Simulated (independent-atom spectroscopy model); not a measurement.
Angle-resolved photoemission from 0.99 nm Pd on Si

Simulated: angle-resolved photoelectron peak ratio of a uniform film on a substrate, with effective attenuation lengths from TPP-2M inelastic mean free paths (nominal band gaps) corrected for elastic scattering by the single-scattering albedo, Dirac-Hartree-Slater cross sections, magic-angle geometry in the dipole approximation. Angles are from the surface normal. Film Pd (11.01 g/cm³) on Si (2.33 g/cm³), photon energy 5414.7 eV, peaks Pd 2p3/2 (film) and Si 1s (substrate).

Attenuation lengths: 2.23 nm for the film peak in the film, 3.37 nm for the substrate peak in the film and 6.42 nm in the substrate.

The ratio is R = R∞·[1 − exp(−d/(L_f cos θ))]/exp(−d/(L_s cos θ)), with L_f and L_s the first two lengths and R∞ = 2.065 the ratio of the bulk signals, which holds the third.

| emission angle (°) | film/substrate ratio |
| --- | --- |
| 0 | 0.994 |
| 10 | 1.01 |
| 20 | 1.06 |
| 30 | 1.16 |
| 40 | 1.33 |
| 45 | 1.46 |
| 50 | 1.63 |
| 55 | 1.86 |
